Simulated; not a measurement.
KNbO3 (cubic perovskite): energy against volume

KNbO₃ (cubic perovskite)

```cif
data_KNbO3
_chemical_formula_sum 'K1 Nb1 O3'
_space_group_name_H-M_alt 'P 1'
_space_group_IT_number 1
_cell_length_a 3.99619
_cell_length_b 3.99619
_cell_length_c 3.99619
_cell_angle_alpha 90.000
_cell_angle_beta 90.000
_cell_angle_gamma 90.000
loop_
_space_group_symop_operation_xyz
  'x, y, z'
loop_
_atom_site_label
_atom_site_type_symbol
_atom_site_fract_x
_atom_site_fract_y
_atom_site_fract_z
_atom_site_occupancy
K1 K 0.00000 0.00000 0.00000 1
Nb1 Nb 0.50000 0.50000 0.50000 1
O1 O 0.00000 0.50000 0.50000 1
O2 O 0.50000 0.50000 0.00000 1
O3 O 0.50000 0.00000 0.50000 1
```

The volume is varied about the relaxed value V₀ at fixed cell shape. Symmetry pins the atoms to their sites.

These are r2SCAN (plane waves to 500 eV, PAW, scalar-relativistic) values and carry that method's errors. k mesh 9×9×9 (Γ-centred), Fermi-Dirac smearing 0.05 eV. Energies are smeared free energies. Compression counts positive. KNbO3 is run without spin polarisation. KNbO3 was relaxed with its symmetry unable to fall. This is a high-temperature form of KNbO3. The zero of ΔE is the relaxed starting cell.

```tsv
a (Å)	ΔE (meV/atom)	P (GPa)
3.9146	31.4	13.9
3.9284	21.4	11.2
3.9422	13.4	8.7
3.9558	7.4	6.4
3.9694	3.2	4.1
3.9828	0.8	2.0
3.9962	0.0	0.0
4.0095	0.8	-1.9
4.0227	3.0	-3.7
4.0358	6.6	-5.4
4.0488	11.6	-7.0
4.0617	17.8	-8.5
4.0746	25.1	-10.0
```

Key numbers:

- Pressure at the smallest volume: 13.9 GPa
- Energy cost of the largest compression: 31.4 meV/atom
- Energy cost of the largest expansion: 25.1 meV/atom
- Bulk modulus B₀ (third-order Birch-Murnaghan fit): 195 GPa
- Pressure derivative B₀′ (fit): 4.5
- Equilibrium volume of the fit: 12.76 Å³/atom
- Pressure for 5 % compression (fit): 11.2 GPa

(A scan under strain: stresses follow from slopes of the energy per volume, elastic moduli from its curvatures.)
